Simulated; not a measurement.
# Two-dimensional Pt, first-principles data

Pt:
```
CELL_PARAMETERS angstrom
      4.21928     0.00000     0.00000
     -2.10964     3.65401     0.00000
      0.00000     0.00000    26.00000
ATOMIC_POSITIONS crystal
  Pt 0.33333 0.66667 0.50000
  Pt 0.66667 0.33333 0.50000
```
The run is spin-polarised; directions of the spins, atom by atom: ↑ ↑.
Free-standing layer in the xy plane with vacuum along z and no interaction between images.

Method: DFT-PBE with PAW potentials. Lattice and atoms are relaxed at this level; other levels are named.

**Structure**

```json
{
  "In-plane lattice": "a = 4.219 Å",
  "distance_between_the_outermost_nuclei": "0.00 Å"
}
```

**Electronic structure**

```json
{
 "electronic_character": "metallic",
 "work_function": "6.27 eV"
}
```

**Magnetism**

```json
{
  "magnetic_order": "ferromagnetic",
  "net_moment": "0.53 μB per atom"
}
```

Space group P6/mmm (flat honeycomb-type). The layer was typed in or built on a layer type; whether it exists free-standing was not checked. It is flat by the symmetry kept. The PBE relaxation kept the symmetry of its start; its stability against distortions is not shown here. The final state is ferromagnetic. Three antiferromagnetic starts, run on coarser meshes, lost their moments and ended higher in energy than the ferromagnet; this does not prove the ground state. The moment is sensitive to smearing and k-mesh: 0.53 μB per atom is for 0.1 eV Gaussian smearing on an 18×18 mesh, and a run with 0.05 eV on a 12×12 mesh gave about 0.63 μB. Scalar-relativistic: spin–orbit coupling is off unless named, which matters more the heavier the elements.

Potentials: the later of the program's two PAW sets.
